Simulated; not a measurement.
Al2Au (fluorite or antifluorite type, space group No. 225), a = 6.003 Å, b = 6.003 Å, c = 6.003 Å, α = 90.00°, β = 90.00°, γ = 90.00°; the cell used has 3 atoms.

Relaxed with PBEsol.

Q: Decompose the optical modes at the zone centre into irreducible representations, and say which are infrared and Raman allowed.

A: Point group m-3m: Γ_opt = T1u + T2g. Infrared: T1u. Raman: T2g.

Q: Assign frequencies (DFPT, DFT-PBEsol with PAW potentials).

A: T1u 229, T2g 263 cm⁻¹.

Space group Fm-3m (fluorite or antifluorite type). The PBEsol relaxation kept the symmetry of its start; of distortions, only those at the zone centre were tested. As this level gives no gap, phonon frequencies hold no LO–TO term and depend on the k-mesh and smearing (Fermi–Dirac, 0.1 eV here). Spin–orbit coupling is left out wherever it is not named.

Potentials: the later of the program's two PAW sets.
